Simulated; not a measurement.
TiC:
```cif
data_CTi
_chemical_formula_sum 'Ti1 C1'
_space_group_name_H-M_alt 'P 1'
_space_group_IT_number 1
_cell_length_a 3.06376
_cell_length_b 3.06376
_cell_length_c 3.06376
_cell_angle_alpha 60.000
_cell_angle_beta 60.000
_cell_angle_gamma 60.000
loop_
_space_group_symop_operation_xyz
  'x, y, z'
loop_
_atom_site_label
_atom_site_type_symbol
_atom_site_fract_x
_atom_site_fract_y
_atom_site_fract_z
_atom_site_occupancy
Ti1 Ti 0.00000 0.00000 0.00000 1
C1 C 0.50000 0.50000 0.50000 1
```

This is the PBE-relaxed structure.

### Question
All from plane-wave PAW PBE, unless another level is named. Give the electronic character.

### Answer
metallic (no gap).

### Question
Next, the density of states at the Fermi level?

### Answer
0.14 states/eV per atom (mean over ±0.08 eV).

### Question
What about the formation energy from the elements (no fitted shifts)?

### Answer
-0.83 eV/atom.

Space group Fm-3m (rock salt). Symmetry was held in the PBE relaxation; phonons on a q-mesh show no instability. The run is not spin-polarised. The references are the lowest solids computed at this level, not always the standard phases.

Potentials: the later of the program's two PAW sets.
